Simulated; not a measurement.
## AuCu3-type AcBi3

Level of theory: DFT, PBEsol, scalar-relativistic, no spin polarisation; plane waves to 600 eV with PAW datasets, Γ-centred 6×6×6 mesh, 0.05 eV Gaussian smearing. The datasets are the program's generated set soft_2.

```cif
data_structure
_symmetry_space_group_name_H-M 'Pm-3m'
_symmetry_Int_Tables_number 221
_cell_length_a 5.0270
_cell_length_b 5.0270
_cell_length_c 5.0270
_cell_angle_alpha 90.000
_cell_angle_beta 90.000
_cell_angle_gamma 90.000
_cell_volume 127.04
loop_
_atom_site_label
_atom_site_type_symbol
_atom_site_symmetry_multiplicity
_atom_site_Wyckoff_symbol
_atom_site_fract_x
_atom_site_fract_y
_atom_site_fract_z
_atom_site_occupancy
Ac1 Ac 1 a 0.00000 0.00000 0.00000 1
Bi1 Bi 3 c 0.00000 0.50000 0.50000 1
```

This is a trial structure made by placing the elements on a prototype's sites, so it needn't be the stable form.

The cell above was scaled in volume, its shape and atoms being fixed by the lattice's symmetry. Energies are counted from the cell above.

| V (Å³/atom) | ΔE (meV/atom) | P from the stress (GPa) |
| --- | --- | --- |
| 30.489 | 9.35 | 2.43 |
| 31.124 | 2.20 | 1.13 |
| 31.760 | 0.00 | -0.05 |
| 32.395 | 2.32 | -1.11 |
| 33.030 | 8.68 | -2.07 |

Question: Do the energies and the pressures agree? Compare −ΔE/ΔV between neighbouring points (1 meV/Å³ = 0.1602 GPa) with the mean of their pressures.

Answer: 
```tsv
interval (Å³/atom)	−ΔE/ΔV (GPa)	mean P (GPa)
30.49 to 31.12	1.8	1.8
31.12 to 31.76	0.6	0.5
31.76 to 32.39	-0.6	-0.6
32.39 to 33.03	-1.6	-1.6
```
They differ by 0.02 GPa at most.

Question: What do the two routes give for V0, B0 and B0′?

Answer: A third-order Birch–Murnaghan fit of the energies: V0 = 31.74 Å³/atom, B0 = 57 GPa, B0′ = 4.0. A polynomial of P in ln V, with B = −dP/d ln V at P = 0: V0 = 31.73 Å³/atom, B0 = 56 GPa, B0′ = 4.1.

B0·V0 = 56.8 GPa × 31.74 Å³ = 11.24 eV/atom sets the scale: near the minimum ΔE ≈ ½ B0 V0 x², with x = V/V0 − 1, and a pressure of 0.6 GPa squeezes the volume by about 1 %. At the ends of the curve: x = −3.9 % predicts 8.7 meV/atom and the run gives 9.3; x = +4.1 % predicts 9.3 meV/atom and the run gives 8.7. Compression costs more and expansion less than the parabola says, since the crystal stiffens as it shrinks; B0′ measures that.

No spin–orbit coupling, a notable omission for heavy elements. The run is a metal.

Cost: 5 of the runs behind this (PBEsol single point; inputs of 4 atoms) took 8.3 to 29 s of wall time each (median 8.8 s), on 4 threads (processor not recorded). The program was a development build.
